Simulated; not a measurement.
MnO$_{2}$:
```cif
data_MnO2
_chemical_formula_sum 'Mn1 O2'
_space_group_name_H-M_alt 'P 1'
_space_group_IT_number 1
_cell_length_a 2.84034
_cell_length_b 2.84034
_cell_length_c 5.07907
_cell_angle_alpha 90.000
_cell_angle_beta 90.000
_cell_angle_gamma 120.000
loop_
_space_group_symop_operation_xyz
  'x, y, z'
loop_
_atom_site_label
_atom_site_type_symbol
_atom_site_fract_x
_atom_site_fract_y
_atom_site_fract_z
_atom_site_occupancy
Mn1 Mn 0.00000 0.00000 0.50000 1
O1 O 0.66667 0.33333 0.31300 1
O2 O 0.33333 0.66667 0.68700 1
```
The run is spin-polarised.

This is the PBEsol-relaxed structure.

All from DFT-PBEsol with PAW potentials, unless another level is named. Predict the electronic dielectric constant ε∞ (DFPT).

8.89 (xx = yy), 2.56 (zz).

Space group P-3m1 (CdI2 type). The first step of the workflow began from a Materials Project structure, measured or hypothetical; the Crystallography Open Database copy checked does not list it. It is not the phase usual at ambient conditions (space group No. 136). The cell was relaxed with PBEsol under the symmetry of its start; of distortions, only those at the zone centre were tested. Spin order of the final state: ferromagnetic, chosen from 5 collinear starts compared on coarse meshes (ties went to the first, and starts can fall back to one state), not a proven ground state. No Hubbard U is applied. A crystal of weakly bound layers computed without a dispersion correction: the cell and the soft elastic constants depend strongly on that.

Potentials: the later of the program's two PAW sets.
